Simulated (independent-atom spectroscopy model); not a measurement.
# Data sheet for SrCrF₄ from an independent-atom model

Density 4.075 g/cm³ (from a cell in the Crystallography Open Database); formula mass 216 g/mol; mass fractions Sr 40.6 %, Cr 24.1 %, F 35.2 %.

**Neutron scattering length density.** Computed from tabulated neutron scattering lengths and cross sections; absorption goes as the wavelength, and magnetic scattering is left out.

Wavelength 2.5 Å.

| Quantity | Value |
| --- | --- |
| Scattering length density | 3.79 × 10⁻⁶ Å⁻² |
| Critical q | 0.0138 Å⁻¹ |
| Absorption coefficient | 0.0691 cm⁻¹ |
| Incoherent coefficient | 0.0215 cm⁻¹ |
| N × coherent cross section (no crystal structure) | 0.272 cm⁻¹ |
| 1/e length, absorption and incoherent | 110 mm |
| X-ray scattering length density at Cu Kα (rₑNΣf₁, Henke) | 31.4 × 10⁻⁶ Å⁻² |

**Ion backscattering.** Calculated for a thin film: kinematic factor at the mean atomic weight, Rutherford cross section in the laboratory frame with L'Ecuyer screening, area = atoms × cross section. Energy loss, isotope splitting and nuclear resonances are left out, resolution is ideal, and atoms about as light as the ion give no peak.

Conditions: 0.2 MeV ¹H ions, scattering angle 160°.

| energy (keV) | assignment | relative intensity | kinematic factor | cross section (b/sr) |
| --- | --- | --- | --- | --- |
| 162.8 | F | 22.9 | 0.8139 | 2.76 |
| 185.5 | Cr | 40.5 | 0.9276 | 19.5 |
| 191.3 | Sr | 100.0 | 0.9564 | 48.2 |
